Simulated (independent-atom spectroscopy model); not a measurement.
GeP₂O₇: microprobe k-ratios

Material: GeP₂O₇, density 3.487 g/cm³ (from a DFT-relaxed cell). k-ratios are calculated against notional pure-element standards by Monte Carlo with 8000 tracks; absorption is included, secondary fluorescence is not, and H to Be give no line. Absorption of lines under 1 keV comes from tables that are poor there, so their k-ratios are uncertain by tens of per cent; lines near an edge of the matrix are ill-defined too.

Input settings:

```yaml
task: "epma"
elements: ["Ge", "P", "O"]
counts: [1, 2, 7]
density: 3.487   # g/cm^3
beam_energy: 20.0   # keV
take_off_angle: 52.5   # deg
```

Beam 20 keV at normal incidence, take-off angle 52.5°.

```
 line  mass share (%)  k-ratio  k / mass fraction  escaping fraction  mean depth (nm)
Ge Lα            29.4    0.195               0.66               0.50              910
 P Kα            25.1    0.181               0.72               0.66              870
 O Kα            45.4    0.198               0.44               0.23              950
```

Run: 0.54 s of CPU time on 1 thread of Intel(R) Xeon(R) Processor @ 2.60GHz (shared host), peak memory 0.87 GiB. The time includes the standards where they had not yet been cached.
